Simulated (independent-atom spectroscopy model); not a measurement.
Simulated: specular X-ray reflectivity by Parratt recursion with Névot-Croce roughness and Henke factors; no beam divergence or background; θ is the grazing angle of incidence, not 2θ. Photon energy 17479.3 eV (λ = 0.7093 Å).

**Question.** A film of Be lies on GaAs (density 5.32 g/cm³, roughness 0.21 nm). What thickness, density and surface roughness give this curve?

| θ (°) | log₁₀ R |
| --- | --- |
| 0.06 | 0.00 |
| 0.07 | 0.00 |
| 0.08 | 0.00 |
| 0.09 | -0.03 |
| 0.1 | -0.05 |
| 0.11 | -0.04 |
| 0.12 | -0.07 |
| 0.13 | -0.14 |
| 0.14 | -0.19 |
| 0.15 | -0.47 |
| 0.16 | -0.90 |
| 0.17 | -1.36 |
| 0.18 | -1.51 |
| 0.19 | -1.44 |
| 0.2 | -1.47 |
| 0.21 | -1.67 |
| 0.22 | -2.05 |
| 0.23 | -2.37 |
| 0.24 | -2.21 |
| 0.25 | -2.05 |
| 0.26 | -2.08 |
| 0.27 | -2.29 |
| 0.28 | -2.68 |
| 0.29 | -2.90 |
| 0.3 | -2.65 |
| 0.31 | -2.49 |
| 0.32 | -2.51 |
| 0.33 | -2.73 |
| 0.34 | -3.12 |
| 0.35 | -3.28 |
| 0.36 | -3.00 |
| 0.37 | -2.83 |
| 0.38 | -2.86 |
| 0.39 | -3.07 |
| 0.4 | -3.46 |
| 0.41 | -3.59 |
| 0.42 | -3.30 |
| 0.43 | -3.13 |
| 0.44 | -3.15 |
| 0.45 | -3.35 |
| 0.46 | -3.72 |
| 0.47 | -3.86 |
| 0.48 | -3.57 |
| 0.49 | -3.39 |
| 0.5 | -3.40 |
| 0.51 | -3.59 |
| 0.52 | -3.94 |
| 0.53 | -4.09 |
| 0.54 | -3.81 |
| 0.55 | -3.62 |
| 0.56 | -3.62 |
| 0.57 | -3.79 |
| 0.58 | -4.13 |
| 0.59 | -4.30 |
| 0.6 | -4.03 |
| 0.61 | -3.84 |
| 0.62 | -3.82 |
| 0.63 | -3.97 |
| 0.64 | -4.29 |
| 0.65 | -4.48 |

**Answer.** The curve was made with thickness 33.2 nm, density 1.57 g/cm³ and roughness 0.4 nm. In a fit the fringe spacing fixes the thickness, the fringe contrast the density (the film is lighter than the substrate, whose critical angle can dominate), and the decay at high angle the roughness. Three successive clear minima on this grid, from 0.47° to 0.59°, give λ/(2Δsin θ) ≈ 34 nm without a refraction correction.
